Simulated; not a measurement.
Question: CaZn₂As₂ in space group P-3m1 (No. 164; As on 2d, Ca on 1a, Zn on 2d) is relaxed with PBE in a plane-wave PAW code. What lattice parameters of the conventional cell result?

Answer: a = 4.188 Å, c = 7.030 Å.

Question: Give the free coordinates with the occupied sites.

Answer: In one choice of origin and axes:

| atom | site | symmetry | x | y | z |
|---|---|---|---|---|---|
| As | 2d | 3m. | 0.3333 | 0.6667 | 0.2578 |
| Ca | 1a | -3m. | 0.0000 | 0.0000 | 0.0000 |
| Zn | 2d | 3m. | 0.6667 | 0.3333 | 0.3687 |

Question: Is it a metal or does it have a gap at this level?

Answer: A gap of 0.39 eV.

The workflow started from an entry of the Crystallography Open Database (COD). Whether it is the stable phase at ambient conditions was not checked. Symmetry was held in the PBE relaxation; its stability against distortions is not shown here. Scalar-relativistic: spin–orbit coupling is off unless named, which matters more the heavier the elements.

Potentials: the later of the program's two PAW sets.
